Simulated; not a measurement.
The relaxed structure here is a generated cell of Y2Si: the first start was made by a random draw of sites in a space group, and the end was not matched to a known phase here, so it may be hypothetical.

A relaxed structure of Y2Si. Space group P4/mmm (No. 123). These are r2SCAN (plane waves to 500 eV, PAW, scalar-relativistic) values and carry that method's errors.

Space group P4/mmm (No. 123); a = b = 4.7848 Å, c = 3.6027 Å, α = β = γ = 90.00°

```csv
atom,site,symmetry,x,y,z
Si,1a,4/mmm,0.0000,0.0000,0.0000
Y,2e,mmm.,0.0000,0.5000,0.5000
```

| Item | Result |
|---|---|
| Volume per atom | 27.49 Å³ |
| Band gap | no gap (metallic) |
| Density of states at the Fermi level | about 0.88 states/eV/atom (0.05 eV Fermi–Dirac broadening, 10×10×13 k-mesh) |
| Shortest distances | Si–Y 2.99 Å; Y–Y 3.38 Å |
| k-mesh | 10×10×13 |

Band energies at high-symmetry points (eV from the Fermi level; labels of this space group; no spin-orbit coupling), from −5 eV up to 1.2 eV:

```csv
point,energies
Γ,-2.53 -0.89 -0.89 -0.61 -0.47 0.15
X,-3.94 -1.37 -0.37 -0.25 0.22 0.82
M,-3.81 -3.81 -0.74 -0.35 0.53 0.53
Z,-4.79 -2.74 -2.74 -1.06 0.27
R,-3.64 -2.31 -2.22 0.14 0.98
A,-2.32 -1.51 -1.02 -1.02 -0.31 -0.31
```

No spin polarisation in the result.

The run could not lose the symmetry of its start, so the end can be a saddle point.

All atoms sit on sites fixed by symmetry, so only the cell could relax.
